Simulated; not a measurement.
Formation energies at 0 K from DFT-r²SCAN with PAW potentials, against the elements in the same set-up, with no fitted corrections:

```
phase                             ΔH_f (eV/atom)
--------------------------------  --------------
ScAu, CsCl type                           -0.877
ScAu2, MoSi2 or CaC2 type                 -0.888
ScAu4, I4/m (Sc on 2a, Au on 8h)          -0.590
```

**Question.** Is ScAu4, I4/m (Sc on 2a, Au on 8h) stable against these phases and the elements?

**Answer.** The lowest competing mixture is 0.60 ScAu2 + 0.40 Au (fractions of atoms) at -0.533 eV/atom, so it lies 58 meV/atom below it and is stable within this set. The full set behind this holds at least three quarters of the ordered compounds of these elements in the selection from the Crystallography Open Database that was checked; others could change the result.

Standing as an ambient phase not checked: ScAu4, I4/m (Sc on 2a, Au on 8h); ScAu, CsCl type; ScAu2, MoSi2 or CaC2 type. Perhaps ordered models of mixed-site phases: ScAu4, I4/m (Sc on 2a, Au on 8h). All cells were relaxed under the symmetry of their starts (and spin orders); stability against distortions was not tested throughout. Rows with no word on spin ran without spin polarisation. Spin–orbit coupling is left out wherever it is not named.

Potentials: the later of the program's two PAW sets.

Formation energies count from the lowest solids of the elements computed at the same level, not from gases.
